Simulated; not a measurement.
The cell comes from COD entry 1524327, which wasn't checked; take it as a given geometry.

Input and log of a run on CmPt2: DFT, PBE, all-electron PAW with datasets made for the crystal, scalar-relativistic.

```yaml
crystal:
  lattice:
    - [0.0, 3.8125, 3.8125]
    - [3.8125, 0.0, 3.8125]
    - [3.8125, 3.8125, 0.0]
  atoms:
    - { symbol: Cm, position: [0.5, 0.5, 0.5], spin: 7.0 }
    - { symbol: Cm, position: [0.75, 0.75, 0.75], spin: 7.0 }
    - { symbol: Pt, position: [0.125, 0.125, 0.125] }
    - { symbol: Pt, position: [0.625, 0.125, 0.125] }
    - { symbol: Pt, position: [0.125, 0.125, 0.625] }
    - { symbol: Pt, position: [0.125, 0.625, 0.125] }
magnetization:
  spin_polarized: true
kpoints:
  mp_grid: { grid: [7, 7, 7] }
  band_path:
    path:
      - [0.0, 0.0, 0.0]
      - [0.5, 0.0, 0.5]
      - [0.625, 0.25, 0.625]
      - [0.375, 0.375, 0.75]
      - [0.0, 0.0, 0.0]
      - [0.5, 0.5, 0.5]
      - [0.5, 0.25, 0.75]
      - [0.5, 0.0, 0.5]
    npoints: 8
scf:
  occupations: { method: fermi_dirac, width: 0.05 }
hamiltonian:
  xc: pbe
  pseudopotentials: { kind: all_electron, datasets: crystal }
output:
  forces: true
  stress: true
  eigenvalues: true
  efg: { contact_densities: true }
```

Output:

```
hamiltonian.pseudopotentials.datasets: crystal makes datasets for this crystal and solves the spheres of its atoms anew in each pass: cutoff 320.0 eV, the density's 1280.0 eV; for an error of 0.50 meV an atom under PBE, 3.0 meV for the cell; an energy difference from a run of another recipe may be off by several times the error for the cell, under r2SCAN by more, where some 0.1 meV an atom stays at smaller errors; Pt in spheres of 1.344 Å, 18 of its electrons in bands; Cm in spheres of 1.376 Å, 18 of its electrons in bands
band count auto-derived: 75 (N_el = 108.0; filled up to band 54; 74 by the electrons, moments and atoms)
Pt, Cm: output.efg is read without spin–orbit coupling, which moves field gradients at and beside such atoms by some per cent and up to a factor of two; PAW files take it under magnetization.noncollinear and magnetization.spin_orbit
Engine: dft
Pseudopotentials: kind: all_electron
Pseudopotential: Cm, paw, valence charge 18, recommended cutoff 320 eV (normal), Koelling and Harmon's equation, gaussian nucleus
Pseudopotential: Pt, paw, valence charge 18, recommended cutoff 320 eV (normal), Koelling and Harmon's equation, gaussian nucleus
Functional definition: PBE
  parameter kappa = 0.804
  parameter beta = 0.06672455060314922
  exchange = pbe_x(kappa = kappa, mu = beta*pi^2/3)
  correlation = pbe_c(beta = beta)
a search for the magnetic state begins, with frozen cores and fixed partial waves. It gives no result and prints no iterations
WARN: the search for the magnetic state of this step took 13 SCF iterations with frozen cores. It stayed in its first state, in which the spheres begin. It saw a lower state and didn't keep it. A lower state may remain. Its SCFs, which print nothing, raised: other_magnetic_order. The starting moments (-7.00, 7.00, 0.00, 0.00, 0.00, 0.00 Bohr magnetons, atom by atom) can lead lower
Crystal: 6 atoms, lattice volume = 110.831 Å³
Basis set: ecut = 320 eV, 1459 PW (Γ), exchange–correlation on 64×64×64 points (8 copies of the dense FFT grid, shifted against one another)
Bands: 75, of which v1, the nominal top of the filled ones, is band 54 counted from 1 (53 counted from 0)
Symmetry: 48 space group operations
Space group: Fd-3m (ITA 227), of the structure as read, at distance tolerance 4.8e-5 Å
Magnetic group: BNS 227.128 (UNI 1630), of the structure as read, at distance tolerance 4.8e-5 Å
k-points: 20 of 343
Non-local potential: Cm, projectors of the file, l = 0: 2, l = 1: 2, l = 2: 1, l = 3: 2
Non-local potential: Pt, projectors of the file, l = 0: 2, l = 1: 2, l = 2: 2
PAW form: soft (Blöchl's): semilocal exchange-correlation on the pseudo side does not see the compensation charge
PAW one-centre angular grid: Cm, 590 points (default); XC on its mesh's 1793 points in the sphere
PAW one-centre angular grid: Pt, 590 points (default); XC on its mesh's 1809 points in the sphere
Initial density: read from a saved state, or passed on in memory by an earlier SCF of this step, an earlier step, the calling program or the single point that the run made first
Starting moments: Σ|m| = 14 μB on 2 of 6 sites; this step starts from the density that it was given
Initial wavefunctions: pseudopotential atomic-orbital guess
Functional: x = pbe(κ = 0.804, μ = 0.2195149727645171), c = pbe(β = 0.06672455060314922)
iter 1 solved again at ethr=3.55e-5 eV; its pass at ethr=1.00e-1 eV (dr2=3.83e-2 eV) is discarded
SCF iter   1: F=—  HF=-3701801.254184 eV  |F-HF|=—  |Δ(HF+E_count)|=         —  Δρ=5.07e-3 (↑5.07e-3 ↓4.46e-3)  dr2=4.43e-2  dr2_m=2.22e-3  M=13.952 μB ∫|m|=13.979 μB  β_m=0.30  ethr=3.55e-5  ⟨swp⟩=4.5  Hψ=17800  notcnv=0
preconditioner: auto → Kerker (q_TF=auto, 2.717 Å⁻¹)  [metal: Δε(μ)=0.019 eV  Ē_g=9.691 eV  σ=0.050 eV  W_gap=0.10  n_scr=26 (ndim 8)  ℏωp=29.9 eV  f_vac=0.000  D(μ)=2.50/eV (n_scr^D=14)]
spin=Collinear: Kerker preconditioning applied to the charge; magnetization (m = ρ↑ − ρ↓) channel mixes plain (no charge-response kernel on spin).
SCF iter   2: F=—  HF=-3701801.272539 eV  |F-HF|=—  |Δ(HF+E_count)|=   1.84e-2  Δρ=3.51e-3 (↑3.51e-3 ↓2.92e-3)  dr2=1.45e-2  dr2_m=8.72e-4  M=13.963 μB ∫|m|=13.990 μB  β_m=0.64  ethr=3.55e-5  ⟨swp⟩=2.0  Hψ=5188  notcnv=0
SCF iter   3: F=—  HF=-3701801.321717 eV  |F-HF|=—  |Δ(HF+E_count)|=   4.92e-2  Δρ=4.86e-4 (↑4.86e-4 ↓4.69e-4)  dr2=1.69e-3  dr2_m=2.60e-5  M=13.976 μB ∫|m|=14.002 μB  β_m=0.71  ethr=1.34e-5  ⟨swp⟩=3.0  Hψ=6503  notcnv=0
SCF iter   4: F=—  HF=-3701801.324897 eV  |F-HF|=—  |Δ(HF+E_count)|=   3.18e-3  Δρ=3.86e-4 (↑3.86e-4 ↓3.70e-4)  dr2=1.22e-3  dr2_m=1.08e-6  M=13.975 μB ∫|m|=14.001 μB  β_m=0.71  ethr=1.57e-6  ⟨swp⟩=2.6  Hψ=6132  notcnv=0
SCF iter   5: F=—  HF=-3701801.324680 eV  |F-HF|=—  |Δ(HF+E_count)|=   2.17e-4  Δρ=2.71e-4 (↑9.85e-5 ↓2.71e-4)  dr2=1.71e-4  dr2_m=1.30e-5  M=13.970 μB ∫|m|=13.996 μB  β_m=0.79  ethr=1.13e-6  ⟨swp⟩=2.0  Hψ=6103  notcnv=0
SCF iter   6: F=—  HF=-3701801.324774 eV  |F-HF|=—  |Δ(HF+E_count)|=   9.43e-5  Δρ=2.37e-4 (↑1.20e-4 ↓2.37e-4)  dr2=2.23e-4  dr2_m=4.98e-6  M=13.969 μB ∫|m|=13.995 μB  β_m=0.90  ethr=1.58e-7  ⟨swp⟩=2.0  Hψ=5188  notcnv=0
iter 7 solved again at ethr=2.89e-9 eV; its pass at ethr=1.58e-7 eV (dr2=3.12e-6 eV) is discarded
SCF iter   7: F=—  HF=-3701801.324763 eV  |F-HF|=—  |Δ(HF+E_count)|=   1.08e-5  Δρ=3.38e-5 (↑1.44e-5 ↓3.38e-5)  dr2=3.02e-6  dr2_m=2.36e-7  M=13.970 μB ∫|m|=13.996 μB  β_m=0.90  ethr=2.89e-9  ⟨swp⟩=3.0  Hψ=10582  notcnv=0
SCF iter   8: F=—  HF=-3701801.324764 eV  |F-HF|=—  |Δ(HF+E_count)|=   2.41e-7  Δρ=8.75e-6 (↑8.72e-6 ↓8.75e-6)  dr2=6.46e-7  dr2_m=1.14e-9  M=13.970 μB ∫|m|=13.996 μB  β_m=0.95  ethr=2.80e-9  ⟨swp⟩=2.9  Hψ=5312  notcnv=0
SCF iter   9: F=-3701801.324763 eV  HF=-3701801.324764 eV  |F-HF|=7.54e-8  |Δ(HF+E_count)|=   5.26e-8  Δρ=3.64e-6 (↑2.75e-6 ↓3.64e-6)  dr2=8.04e-8  dr2_m=3.35e-10  M=13.970 μB ∫|m|=13.996 μB  ethr=5.98e-10  ⟨swp⟩=2.0  Hψ=5188  notcnv=0
SCF 1 converged in 9 iterations: F = -3701801.324772 eV  dr2 = 8.04e-8
  Residual-converged pass: ⟨swp⟩=3.0  Hψ=6135  notcnv=0  max |occ|·‖R‖ = 6.5e-6 eV (tolerance 6.7e-6 eV)  dr2=8.29e-8  dr2_m=3.36e-10  dr2_onsite=2.36e-8  max |Δocc| = 1.2e-9
  greatest PAW one-centre occupation: 1.006 electrons in one spin orbital (limit 2), on the Cm atom at site 1 (counted from 0), in its partial waves of l = 0
NSCF: frozen V_eff on 57 k-points
SCF converged after 9 iterations
Magnetization: 13.9703 μB (60.9852 up, 47.0148 down)
Absolute magnetization: 13.9964 μB (∫|ρ↑−ρ↓|)
Spin contamination: 0.0409 ħ² per cell (⟨S²⟩ above its minimum at these occupations)
Per-site moments (μB) at R_I (Å): [(6.708830397769674, 1.30397767636434), (6.708830397769674, 1.30397767636434), (0.034663639117596935, 1.1120358988504064), (0.03466363911759574, 1.1120358988504064), (0.03466363911759576, 1.1120358988504064), (0.03466363911759633, 1.1120358988504064)]
Free energy (F): -3701801.324772 eV
Harris-Foulkes:  -3701801.324772 eV  (|F-HF|=7.54e-8)
Internal energy: -3701801.304702 eV  (E = F + TS)
E sigma→0 (E₀):  -3701801.314737 eV
Entropy (-TS):   -0.020070 eV (-3.345 meV/atom)
Past the cutoff: the bands carry plane waves up to 1.75 times it, of which those up to 1.5 times it add -0.000349 eV an atom, each by itself; the spheres take 0.000217 eV an atom off the energy for waves past 1.75 times it
By the cutoff:   a pressure is off by up to 0.006 GPa (1.2 times the spheres' own share and the shells' term, over an atom's volume, and 0.004 GPa: a bound that held against runs at twice the plane waves)
Past the cutoffs: a stress includes 0.0026 GPa for waves and charges beyond them, in addition to the slope of what the spheres take
In the spheres:  the bands' charges fall short by 1.5e-6 e at most (sound up to 1e-3)
Fermi energy:    27.133500 eV
--- Per-component energies (eV) ---
  The terms above E_closure are by the made datasets' own strengths, without shells solved beside the bands.
--- Forces (eV/Å), atoms counted from 1 ---
  atom   1  Cm    -0.00000000    -0.00000000     0.00000000
  atom   2  Cm     0.00000000    -0.00000000     0.00000000
  atom   3  Pt    -0.00000000     0.00000000    -0.00000000
  atom   4  Pt    -0.00000000     0.00000000     0.00000000
  atom   5  Pt    -0.00000000     0.00000000     0.00000000
  atom   6  Pt    -0.00000000     0.00000000     0.00000000
  max |Σ_I F_I| component: 1.06e-17 eV/Å
--- Stress (GPa, compression-positive) ---
        8.461465      -0.000000      -0.000000
        0.000000       8.461465      -0.000000
        0.000000      -0.000000       8.461465
  P = ⅓ Tr σ = 8.4615 GPa (84.615 kbar)
--- PAW observables at the nuclei: V_zz in 10²¹ V/m², potentials from the cell's mean, atoms counted from 1 ---
  atom   1  Cm V_zz =    -0.000000   η = 0.0000   by run symmetry: forbidden
            electrostatic potential = -22908.058476 V   contact ρ = 50233130.484789 e/Å³   contact ρ_s (e/Å³): all electrons -7.673433, valence +105.768139
  atom   2  Cm V_zz =    -0.000000   η = 0.0000   by run symmetry: forbidden
            electrostatic potential = -22908.058476 V   contact ρ = 50233130.484789 e/Å³   contact ρ_s (e/Å³): all electrons -7.673433, valence +105.768139
  atom   3  Pt V_zz =   -23.355755   η = 0.0000   by run symmetry: allowed
            electrostatic potential = -16127.434801 V   contact ρ = 12077686.090778 e/Å³   contact ρ_s (e/Å³): all electrons -4.873927, valence -4.866261
  atom   4  Pt V_zz =   -23.355755   η = 0.0000   by run symmetry: allowed
            electrostatic potential = -16127.434801 V   contact ρ = 12077686.090778 e/Å³   contact ρ_s (e/Å³): all electrons -4.873927, valence -4.866261
  atom   5  Pt V_zz =   -23.355755   η = 0.0000   by run symmetry: allowed
            electrostatic potential = -16127.434801 V   contact ρ = 12077686.090778 e/Å³   contact ρ_s (e/Å³): all electrons -4.873927, valence -4.866261
  atom   6  Pt V_zz =   -23.355755   η = 0.0000   by run symmetry: allowed
            electrostatic potential = -16127.434801 V   contact ρ = 12077686.090778 e/Å³   contact ρ_s (e/Å³): all electrons -4.873927, valence -4.866261
--- Band table (eV; the first three rows and the last of 40) ---
  k-point 0 ↑: bands = ["-71.4830", "-71.4495", "-71.4495", "-71.4495", "-26.1113", "-25.8169", "-25.8169", "-25.8169", "-25.7182", "-25.7182", "-25.5341", "-25.5341", "-25.5341", "-25.5238", "-25.5238", "-25.5238", "-24.6093", "-24.5106", "5.0613", "5.0613", "5.0613", "5.6743", "5.6743", "5.6743", "17.8244", "20.2091", "20.7233", "20.7233", "20.7233", "22.0154", "22.0154", "22.6420", "22.6420", "22.6420", "23.9874", "24.0588", "24.0588", "24.0588", "24.0713", "24.0713", "24.0713", "24.2688", "24.2688", "24.2688", "24.3722", "24.3722", "24.3722", "24.3832", "25.2163", "25.2163", "25.2674", "25.2674", "25.2674", "25.4090", "25.4090", "25.4090", "25.6922", "25.6922", "26.9685", "26.9685", "26.9685", "27.6282", "27.6282", "27.6282", "27.7552", "29.3214", "29.3214", "29.3214"]
  k-point 1 ↑: bands = ["-71.4817", "-71.4507", "-71.4495", "-71.4495", "-26.0947", "-25.8139", "-25.8096", "-25.8096", "-25.7142", "-25.7142", "-25.5457", "-25.5440", "-25.5440", "-25.5341", "-25.5256", "-25.5256", "-24.6045", "-24.5143", "5.0514", "5.0514", "5.0676", "5.6592", "5.6868", "5.6868", "18.0645", "20.3678", "20.8244", "20.8302", "20.8302", "22.0708", "22.0708", "22.4458", "22.6217", "22.6217", "23.9564", "23.9783", "24.0090", "24.0180", "24.0180", "24.1321", "24.1321", "24.2266", "24.2266", "24.3423", "24.3599", "24.3852", "24.4241", "24.4241", "24.8616", "24.8616", "25.0658", "25.0658", "25.0981", "25.3181", "25.3181", "25.4247", "26.0322", "26.0322", "26.4185", "26.8615", "26.8615", "26.9964", "27.6281", "27.9929", "27.9929", "29.1992", "29.1992", "30.1051"]
  k-point 2 ↑: bands = ["-71.4786", "-71.4539", "-71.4495", "-71.4495", "-26.0540", "-25.8012", "-25.7936", "-25.7936", "-25.6987", "-25.6987", "-25.6039", "-25.5754", "-25.5754", "-25.5341", "-25.5264", "-25.5264", "-24.5925", "-24.5237", "5.0307", "5.0307", "5.0633", "5.6473", "5.7131", "5.7131", "18.6904", "20.6722", "21.0798", "21.0798", "21.2093", "22.0382", "22.2513", "22.2513", "22.6443", "22.6443", "23.6593", "23.8489", "23.9215", "23.9215", "24.0014", "24.1320", "24.1566", "24.1566", "24.2895", "24.2895", "24.3369", "24.3369", "24.3620", "24.4283", "24.5109", "24.5109", "24.5490", "24.5490", "24.6527", "25.0216", "25.4059", "25.4059", "25.4594", "25.6563", "25.6563", "27.0305", "27.6279", "27.6644", "27.6644", "28.1221", "28.1221", "29.1138", "29.1138", "30.5396"]
  k-point 19 ↓: bands = ["-71.4443", "-71.4397", "-71.4252", "-71.4252", "-25.8969", "-25.8369", "-25.7103", "-25.7022", "-25.6685", "-25.6489", "-25.6109", "-25.6047", "-25.5571", "-25.5516", "-25.5471", "-25.5143", "-20.8579", "-20.8420", "7.4611", "7.5164", "7.9216", "8.0762", "8.5221", "8.5586", "20.3796", "21.0413", "21.8150", "21.9138", "22.1613", "22.1903", "22.5315", "22.5724", "22.7170", "22.9717", "23.2485", "23.3355", "23.6144", "23.6223", "23.9230", "24.0801", "24.5640", "24.6942", "24.7879", "24.8769", "25.6280", "25.9794", "26.8208", "27.2580", "27.8230", "27.8311", "27.8793", "27.9045", "28.0625", "28.1014", "28.1476", "28.2172", "28.2818", "28.3367", "28.3479", "28.3875", "28.4082", "28.5295", "29.5839", "29.9051", "30.1721", "30.2197", "31.4200", "31.7848"]
```

Where the f shell is localised, expect the real compound to differ from this run without U.

Runs of this kind can end on a higher state of the open shell or of the magnetic order, so this needn't be the ground state of the method.

Cost: the run behind this (6 atoms in its input) took 2.3 min on 2 threads (processor not recorded). The program was a development build.
